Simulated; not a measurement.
Consider the following.

OsN$_{3}$:
```
OsN3
1.0
    3.81646     0.00000     0.00000
    0.00000     3.81646     0.00000
    0.00000     0.00000     3.81646
Os N
1 3
Cartesian
  0.00000   0.00000   0.00000
  0.00000   1.90823   0.00000
  1.90823   0.00000   0.00000
  0.00000   0.00000   1.90823
```

This is the PBE-relaxed structure.

Task: All from PBE (plane waves, PAW), unless another level is named. Give the electronic character.

Result: metallic (no gap).

Task: Predict the density of states at the Fermi level.

Result: 0.67 states/eV per atom (mean over ±0.08 eV).

Task: Predict the formation energy from the elements (no fitted shifts).

Result: 1375 meV/atom.

Space group Pm-3m (ReO3 type). The start of the workflow was typed in or built on a structure type; neither database checked (COD, Materials Project) lists it. Its standing as an ambient phase is unchecked. Symmetry was held in the PBE relaxation; its stability against distortions is not shown here. The workflow began spin-polarised and kept only a small net moment (0.16 μB per cell, mostly on N). The cell computed holds one Os atom, so no antiferromagnetic order between Os sites was within reach. Its formation energy is positive at this level, so the cell may be metastable or incomplete. The references are the lowest solids computed at this level, not always the standard phases (solids in place of the gases). Spin–orbit coupling is left out wherever it is not named.

Potentials: the earlier of the program's two PAW sets.
